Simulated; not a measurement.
GdCd:
```
GdCd
1.0
    3.75866     0.00000     0.00000
    0.00000     3.75866     0.00000
    0.00000     0.00000     3.75866
Gd Cd
1 1
Direct
  0.50000   0.50000   0.50000
  0.00000   0.00000   0.00000
```
The runs started spin-polarised and ended ferromagnetic.

A property workflow with r²SCAN in a plane-wave PAW code, all on one shared machine, so costs are rough. They are CPU times relative to one bare SCF run on the 11×11×11 mesh, and much of their spread comes from the meshes listed.

| step | k-mesh, cutoff | relative cost |
|---|---|---|
| first relaxation (coarse mesh) | 9×9×9, 500 eV | 2 |
| final relaxation | 11×11×11, 500 eV | 3 |
| SCF, bands and DOS | 11×11×11 (DOS: 17×17×17), 500 eV | 4 |
| elastic tensor (finite strains) | 16×16×16, 500 eV | 40 |
| Bader charges (SCF restarted from an earlier result, 2 iterations) | 11×11×11, 500 eV | 0.8 |
| six volumes for the equation of state | 11×11×11, 500 eV | 6 |

Two routes to the bulk modulus. The equation of state gives 57.0 GPa at cost 6; the elastic tensor gives K_Reuss = 56.8 GPa at cost 40, with the shear constants besides. The equation of state is cheaper, in part as the elastic run took a denser mesh. The moduli differ by less than 1 %.

Space group Pm-3m (CsCl type). The workflow started from a Materials Project entry (that database holds measured and hypothetical structures alike); the Crystallography Open Database copy checked does not list it. With Gd and Cd taken as one species the cell has the higher symmetry Im-3m, as any CsCl-type cell does; this is no sign of mixed sites. Whether it is the stable phase at ambient conditions was not checked. The cell was relaxed with r²SCAN under the symmetry of its start; its stability against distortions is not shown here. The last run of the workflow is ferromagnetic, chosen from 4 collinear starts compared on coarse meshes (ties went to the first, and starts can fall back to one state), not a proven ground state. Caveat: open 4f shells can settle in a state that is not the lowest. No Hubbard U is applied. As this level gives no gap, shear constants depend on the k-mesh and smearing (Fermi–Dirac, 0.1 eV here). Spin–orbit coupling is left out wherever it is not named.

Potentials: the later of the program's two PAW sets.
